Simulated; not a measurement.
AlCu (space group C2/m)

```
CELL_PARAMETERS angstrom
      4.06181     0.00000     0.00000
     -2.02843     5.96940     0.00000
     -2.02914    -2.05941     5.61310
ATOMIC_POSITIONS crystal
  Al 0.00000 0.50000 0.50000
  Al 0.69525 0.85067 0.53995
  Al 0.30475 0.14933 0.46005
  Al 0.38288 0.76058 0.00513
  Al 0.61712 0.23942 0.99487
  Cu 0.00000 0.00000 0.00000
  Cu 0.01906 0.27692 0.76097
  Cu 0.98094 0.72308 0.23903
  Cu 0.33657 0.44624 0.22723
  Cu 0.66343 0.55376 0.77277
```

The slice is a (100) plane (indices of the conventional cell) through the point (0.695, 0.851, 0.540) (fractional), spanned by u = [100] and v = [111] in vectors of this cell: u (4.06 Å) and v (6.84 Å, at 90° to u). It covers one period; positions are fractions (u, v).

Level of theory: PBEsol (plane waves to 420 eV, PAW, scalar-relativistic). k mesh 12×7×7. Near the nuclei the fields are pseudised (PAW); where an atom keeps semicore shells as valence, they peak there. AlCu is run without spin polarisation. AlCu was relaxed with its symmetry unable to fall. The relaxation of AlCu began in P-1 and ended in this group.

Q: Predict the map of the electrostatic potential energy of an electron, from the cell's mean on the slice.

A: 
```
|xxx0688860xx|
|xxx4655564xx|
|004651x15640|
|34663xxx3664|
|xx464xxx464x|
|xxx5532355xx|
|xxx4766674xx|
|xxx4654564xx|
|xx142xxx241x|
|3453xxxxx354|
|6660xxxxx066|
|5550xxxxx055|
|1352xxxxx253|
|13552xxx2563|
|457875457875|
|567898889876|
|014799999741|
|xxx4899984xx|
|xxx0799970xx|
|xxx0699960xx|
```
Scale: ten equal steps from 1.00 (start of '0') to 9.86 (end of '9'), in the order '0123456789'. Values: electrostatic potential energy of an electron, from the cell's mean, in eV. The map has 12 points along u (one character each, u = 0 at the left) and 20 along v (v = 0 in the bottom row). Points within 1 Å of a nucleus are blanked (x), as the pseudised field means little there. Values under 1 eV are set to 1. The zero, the cell's mean, hangs on the PAW cores.
